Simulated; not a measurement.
# Two states of FeAs

```
Fe As
1.0
     0.00000    2.60180    2.60180
     2.60180    0.00000    2.60180
     2.60180    2.60180    0.00000
Fe As
1 1
Cartesian
  0.0000 0.0000 0.0000
  2.6018 2.6018 2.6018
```

Single point with LDA, with U_eff = 5.15 eV on atom 1 d (all-electron-ortho-atomic projectors). Cutoff 420 eV, PAW datasets, 8×8×8 Γ-centred k mesh, fermi-dirac filling (width 0.098 eV).

State A: no moments (collinear spin). State B: Fe1 up (collinear spin).

Q: Which state is lower, and how do they differ?

A: State B is lower by 1114.3 meV an atom at zero smearing; in free energy at this smearing B lies -1105.6 meV an atom from A.

```json
{"state": "A", "free energy (meV/atom)": "1105.6", "largest moment in a small sphere (μB)": "0.00", "net moment (μB/cell)": "0.00", "gap on mesh (eV)": "metal", "pressure (GPa)": "-17.9", "largest force (eV/Å)": "0.00"}
{"state": "B", "free energy (meV/atom)": "0.0", "largest moment in a small sphere (μB)": "3.27", "net moment (μB/cell)": "3.12", "gap on mesh (eV)": "metal", "pressure (GPa)": "-4.3", "largest force (eV/Å)": "0.00"}
```

Origin: a known structure type with other elements, at an estimated volume, so it need not be a known compound.

Timing: of two timed runs behind this (inputs of 2 atoms), the shorter took 23 s of wall time and the longer 86 s, on one thread (processor not recorded). The program was a development build.
